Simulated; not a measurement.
In2O3 (bixbyite), relaxed and computed with several functionals (plane waves, PAW).

```
functional   a (Å)  gap (eV)  ΔH_f (eV/atom)  K_Hill (GPa)  G_Hill (GPa)  electron conductivity mass (mₑ)  Θ_D (K)
----------  ------  --------  --------------  ------------  ------------  -------------------------------  -------
r²SCAN      10.158      1.65           -1.83           169          64.5                             0.20      429
PBEsol      10.162      1.04           -1.61           159          60.0                             0.17      414
LDA         10.062      1.17           -1.71           174          63.6                             0.18      424
PBE              …         …               …             …             …                                …        …
```

Question: What belongs in the gaps?

Answer: 
- PBE, a (Å): 10.289
- PBE, gap (eV): 0.94
- PBE, ΔH_f (eV/atom): -1.54
- PBE, K_Hill (GPa): 143
- PBE, G_Hill (GPa): 56.9
- PBE, electron conductivity mass (mₑ): 0.16
- PBE, Θ_D (K): 405

All cells were relaxed under the symmetry of their starts (and spin orders); stability against distortions was not tested throughout. Spin–orbit coupling is left out wherever it is not named.

Potentials: the later of the program's two PAW sets.

The program is a plane-wave DFT code.

Formation energies count from the lowest solids of the elements computed at the same level, not from gases.
